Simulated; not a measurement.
GaN (wurtzite, P6_3mc), plane-wave PAW PBEsol. The conduction-band minimum lies at Γ, with 1 equivalent valley. Second derivatives d²E/dk² of the lowest band at one valley (eV·Å²), along Cartesian directions:

```json
[
 {"direction": "[100]", "d²E/dk²": "44.06"},
 {"direction": "[010]", "d²E/dk²": "44.06"},
 {"direction": "[001]", "d²E/dk²": "48.82"},
 {"direction": "[110]", "d²E/dk²": "44.06"},
 {"direction": "[101]", "d²E/dk²": "46.45"},
 {"direction": "[011]", "d²E/dk²": "46.45"}
]
```

### Question
Find the principal effective masses, the density-of-states mass and the conductivity mass.

### Answer
Off-diagonal terms follow from H_xy = H[110] − (H_xx + H_yy)/2, and m*/mₑ = 7.620 eV·Å² over each eigenvalue: 0.16, 0.17, 0.17. One valley's DOS mass (m₁m₂m₃)^(1/3) = 0.17, conductivity mass 3/(Σ 1/mᵢ) = 0.17 mₑ.

### Question
What effective density of states Nc follows at 300 K for parabolic valleys?

### Answer
Nc = 2.509e19 × 1 × (0.17)^(3/2) ≈ 1.8e18 cm⁻³.

The cell was relaxed with PBEsol under the symmetry of its start. Spin–orbit coupling is left out wherever it is not named.

Potentials: the earlier of the program's two PAW sets. The files were generated under PBE; for other functionals the program regenerates the frozen cores, and for LDA and PBEsol the local potential too.

Edges and masses are those of Kohn–Sham bands, whose gap is no quasiparticle gap.
